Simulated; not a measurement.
## K2HgO2: vacancy hop by nudged elastic band

input.yaml:

```yaml
crystal:
  lattice:
    - [0.0, 7.85795, -2.8e-07]
    - [7.85795, 0.0, -2.8e-07]
    - [1.96448725, 1.96448725, -6.94172214]
  atoms:
    - { symbol: K, position: [0.16342995, 0.16828891, 0.33675596] }
    - { symbol: K, position: [0.33432849, 0.33031071, 0.66217616] }
    - { symbol: Hg, position: [-0.00247485, 0.00199016, 0.00154451] }
    - { symbol: O, position: [0.06578158, 0.070487, 0.71830675] }
    - { symbol: O, position: [0.43358639, 0.43029764, 0.28409159] }
    - { symbol: K, position: [0.16653812, 0.66943782, 0.334255] }
    - { symbol: K, position: [0.33484342, 0.84119858, 0.65517587] }
    - { symbol: Hg, position: [0.00046418, 0.50061849, 0.00161857] }
    - { symbol: O, position: [0.07095156, 0.56985938, 0.71876567] }
    - { symbol: O, position: [0.43573287, 0.93119436, 0.2843342] }
    - { symbol: K, position: [0.66248597, 0.16595379, 0.34182745] }
    - { symbol: K, position: [0.83737882, 0.33270286, 0.66026744] }
    - { symbol: Hg, position: [0.50090894, -0.00102892, 0.00153662] }
    - { symbol: O, position: [0.57048706, 0.0684141, 0.71929947] }
    - { symbol: O, position: [0.93312737, 0.43095196, 0.28102811] }
    - { symbol: K, position: [0.83856356, 0.83496893, 0.66154435] }
    - { symbol: Hg, position: [0.50098142, 0.49810339, -0.00281026] }
    - { symbol: O, position: [0.57252489, 0.56976917, 0.71457144] }
    - { symbol: O, position: [0.92561573, 0.93214018, 0.28148797] }
kpoints:
  mp_grid: { grid: [2, 2, 2] }
magnetization:
  spin_polarized: false
scf:
  occupations: { method: fermi_dirac, width: 0.05 }
hamiltonian:
  pseudopotentials: { kind: paw }
  xc: pbe
basis:
  ecutwfc: 420
neb:
  images: 3
  relax_end_points: true
  climbing: true
  f_tol: 0.05
  max_iterations: 40
  order_check: false
  final_atoms:
    - { symbol: K, position: [0.16342995, 0.16828891, 0.33675596] }
    - { symbol: K, position: [0.33432849, 0.33031071, 0.66217616] }
    - { symbol: Hg, position: [-0.00247485, 0.00199016, 0.00154451] }
    - { symbol: O, position: [0.06578158, 0.070487, 0.71830675] }
    - { symbol: O, position: [0.43358639, 0.43029764, 0.28409159] }
    - { symbol: K, position: [0.66341078, 0.66774124, 0.34279669] }
    - { symbol: K, position: [0.33484342, 0.84119858, 0.65517587] }
    - { symbol: Hg, position: [0.00046418, 0.50061849, 0.00161857] }
    - { symbol: O, position: [0.07095156, 0.56985938, 0.71876567] }
    - { symbol: O, position: [0.43573287, 0.93119436, 0.2843342] }
    - { symbol: K, position: [0.66248597, 0.16595379, 0.34182745] }
    - { symbol: K, position: [0.83737882, 0.33270286, 0.66026744] }
    - { symbol: Hg, position: [0.50090894, -0.00102892, 0.00153662] }
    - { symbol: O, position: [0.57048706, 0.0684141, 0.71929947] }
    - { symbol: O, position: [0.93312737, 0.43095196, 0.28102811] }
    - { symbol: K, position: [0.83856356, 0.83496893, 0.66154435] }
    - { symbol: Hg, position: [0.50098142, 0.49810339, -0.00281026] }
    - { symbol: O, position: [0.57252489, 0.56976917, 0.71457144] }
    - { symbol: O, position: [0.92561573, 0.93214018, 0.28148797] }
```

Run with:

```bash
dft run input.yaml --threads 4 --pin off --max-ram 8192MiB --backend cpu --events-out ev --progress --plain --runs-dir out
```

Origin of the cell: a database entry, scaled a little.

The cell is 2×2×1 cells of K2HgO2 with one K taken out; atom 6 (K) hops into the empty site, 3.92 Å away before the end points are relaxed. All atoms were shaken by about 0.02 Å first.

Output (shortened):

```
Warning: neb: disabling space-group detection — the band's intermediate images generally break the endpoint symmetry, so no spatial operation reduces the k-mesh or symmetrises the density, ex […]
Pseudopotentials: kind: paw
Pseudopotential: K, paw, valence charge 9, recommended cutoff 420 eV (normal), K.paw
Pseudopotential: Hg, paw, valence charge 20, recommended cutoff 420 eV (normal), Hg.paw
Pseudopotential: O, paw, valence charge 6, recommended cutoff 420 eV (normal), O.paw
Functional definition: PBE
  exchange = pbe_x(kappa = kappa, mu = beta*pi^2/3)
  correlation = pbe_c(beta = beta)
parallel-image band execution: 3 concurrent image workers
NEB image 0
Crystal: 19 atoms, lattice volume = 428.633 Å³
Basis set: ecut = 420 eV, 8413 PW (Γ), exchange–correlation on 108×108×100 points (8 copies of the dense FFT grid, shifted against one another)
[… 9 lines left out …]
Initial density: superposition of atomic densities (neutral atoms: chi_scale 0, normalization atom), corrected by the library's trained network
Functional: x = pbe(κ = 0.804, μ = 0.219515), c = pbe(β = 0.066725)
SCF iter   1: F=—  HF=-70556.092652 eV  Δρ=6.28e-3  dr2=2.18e-1  defer=32
SCF iter   2: F=—  HF=-70556.072385 eV  Δρ=3.11e-3  dr2=5.37e-2  defer=99
SCF iter   3: F=—  HF=-70556.074867 eV  Δρ=2.09e-3  dr2=2.61e-2  defer=99
[… 8 lines left out …]
SCF iter  12: F=—  HF=-70556.074023 eV  Δρ=9.56e-6  dr2=6.71e-7  defer=99
SCF iter  13: F=—  HF=-70556.074023 eV  Δρ=5.55e-6  dr2=2.19e-7  defer=99
SCF iter  14: F=-70556.074023 eV  HF=-70556.074023 eV  Δρ=2.82e-6  dr2=5.55e-8
NEB iter   1: max|band force component| = 3.162e0 eV/Å  barrier→ = 2.3416 eV  barrier← = 2.3417 eV  Δτ_max = 0.1974 Å  (77 SCF iters)
NEB iter   2: max|band force component| = 7.947e-1 eV/Å  barrier→ = 1.1320 eV  barrier← = 1.1320 eV  Δτ_max = 0.1788 Å  (45 SCF iters)
NEB iter   3: max|band force component| = 3.756e-1 eV/Å  barrier→ = 0.9280 eV  barrier← = 0.9281 eV  CI = image 2  Δτ_max = 0.1236 Å  (46 SCF iters)
NEB iter   4: max|band force component| = 1.244e-1 eV/Å  barrier→ = 0.8713 eV  barrier← = 0.8713 eV  CI = image 2  Δτ_max = 0.0328 Å  (39 SCF iters)
NEB iter   5: max|band force component| = 5.308e-2 eV/Å  barrier→ = 0.8607 eV  barrier← = 0.8607 eV  CI = image 2  Δτ_max = 0.0263 Å  (35 SCF iters)
NEB iter   6: max|band force component| = 2.823e-2 eV/Å  barrier→ = 0.8578 eV  barrier← = 0.8579 eV  CI = image 2  Δτ_max = 0.0000 Å  (32 SCF iters)
--- NEB band (5 images, 6 band iterations, 274 SCF iterations, 113 more in tests of the images' electronic states and relaxations of end points) ---
  forward barrier  = 0.857829 eV
  backward barrier = 0.857863 eV
  lagrangian_above_aufbau_ev (what the smearing adds, to first order; not taken off the barriers): saddle image -0.073796 eV, end points -0.063718 and -0.063695 eV
  climbing image's point = of an order that was not read
  energies are F+E_penalty+E_count in eV, relative to image 0
  image     s (Å)  Δ vs image 0  max|band force component| (eV/Å)
      0    0.0000      0.000000                                 —
      1    1.1269      0.463169                          1.677e-2
  *   2    2.2537      0.857829                          2.823e-2
      3    3.3805      0.461917                          2.021e-2
      4    4.5073     -0.000035                                 —
```

The converged band:

```tsv
image	path over all atoms (Å)	ΔF (eV)	K x	y	z (Å)
0	0.00	0.000	5.91	1.95	-2.31
1	1.13	0.463	5.92	2.86	-2.49
2	2.25	0.858	5.91	3.92	-2.73
3	3.38	0.462	5.90	4.99	-2.50
4	4.51	0.000	5.91	5.88	-2.32
```

Highest image (2), forces in eV/Å:

```xyz
19
Lattice="0.000 7.858 0.000 7.858 0.000 0.000 1.964 1.964 -6.942" Properties=species:S:1:pos:R:3:forces:R:3 pbc="T T T" image=2
K     1.894    1.886   -2.367    0.000    0.003   -0.003
K     3.702    3.876   -4.671   -0.002    0.000   -0.001
Hg   -0.018   -0.120   -0.023    0.001    0.002   -0.016
O     1.896    1.891   -4.994    0.006   -0.001    0.014
O     3.585    3.891   -1.901   -0.002   -0.006   -0.018
K     5.907    3.923   -2.729    0.001    0.004   -0.002
K     8.046    3.990   -4.784    0.006   -0.005    0.006
Hg    3.922    0.105    0.079   -0.005   -0.001    0.013
O     5.934    2.128   -4.889    0.000    0.011    0.004
O     8.239    4.006   -1.980   -0.001   -0.002    0.011
K     2.047    5.981   -2.381    0.002   -0.002   -0.002
K     4.164    7.887   -4.351    0.002    0.002    0.010
Hg    0.197    4.058   -0.027    0.009    0.001   -0.006
O     2.009    5.984   -5.008   -0.003   -0.001    0.006
O     3.778    7.913   -1.857    0.002    0.001   -0.028
K     7.696    7.835   -4.465   -0.003    0.000    0.000
Hg    3.760    3.831    0.054   -0.001    0.003    0.022
O     5.868    5.734   -4.923   -0.002   -0.007   -0.009
O     7.994    7.775   -1.958   -0.010   -0.003   -0.002
```

Barrier of this path: 0.86 eV forwards, 0.86 eV backwards, after 6 band iterations.

Caveats: no moments, though an odd count or open d shells may carry them; no spin-orbit coupling, though heavy elements are present; the k mesh is coarse if the cell is a metal; a small cell with a neutral vacancy and no spin, whose shape can make like sites unlike; the cell is held at a rescaled volume, and strain moves barriers; the hop was drawn among near neighbours and need not be the easiest path; few images and a loose tolerance, and neither the top nor the ends were tested for their order.

It ran for 4 min on 4 threads of Arm Neoverse V2, with other jobs on the host, peak memory 2.1 GiB, from the program's own first density.
